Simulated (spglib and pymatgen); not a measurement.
Space group P-3m1 (No. 164); a = b = 4.2893 Å, c = 42.9043 Å, α = β = 90.00°, γ = 120.00°

| atom | site | symmetry | x | y | z |
|---|---|---|---|---|---|
| Cd | 2d | 3m. | 0.6667 | 0.3333 | 0.1658 |
| Cd | 1a | -3m. | 0.0000 | 0.0000 | 0.0000 |
| Cd | 2c | 3m. | 0.0000 | 0.0000 | 0.3344 |
| Cd | 1b | -3m. | 0.0000 | 0.0000 | 0.5000 |
| I | 2d | 3m. | 0.3333 | 0.6667 | 0.0400 |
| I | 2c | 3m. | 0.0000 | 0.0000 | 0.1256 |
| I | 2d | 3m. | 0.3333 | 0.6667 | 0.3746 |
| I | 2d | 3m. | 0.3333 | 0.6667 | 0.2059 |
| I | 2d | 3m. | 0.6667 | 0.3333 | 0.2943 |
| I | 2d | 3m. | 0.6667 | 0.3333 | 0.4601 |

The cell is strained by -3 % along [010]; perpendicular directions and fractional coordinates are kept.

### Question
Which space group has the crystal after this change?

### Answer
Monoclinic, point group 2/m (order 4, from 12), Pearson symbol mS36. Sites in one of the equivalent settings:

Space group C2/m (No. 12); a = 7.4293 Å, b = 4.1606 Å, c = 42.9043 Å, α = β = γ = 90.00°

| atom | site | symmetry | x | y | z |
|---|---|---|---|---|---|
| Cd | 4i | m | 0.3333 | 0.0000 | 0.1658 |
| Cd | 2a | 2/m | 0.0000 | 0.0000 | 0.0000 |
| Cd | 4i | m | 0.0000 | 0.0000 | 0.3344 |
| Cd | 2c | 2/m | 0.5000 | 0.5000 | 0.5000 |
| I | 4i | m | 0.1667 | 0.5000 | 0.0400 |
| I | 4i | m | 0.0000 | 0.0000 | 0.1256 |
| I | 4i | m | 0.3333 | 0.0000 | 0.6254 |
| I | 4i | m | 0.1667 | 0.5000 | 0.2059 |
| I | 4i | m | 0.3333 | 0.0000 | 0.2943 |
| I | 4i | m | 0.3333 | 0.0000 | 0.4601 |

Coordinates from mp-567442 of the Materials Project (computed, not measured). Worked out with spglib and pymatgen to 0.01 Å.
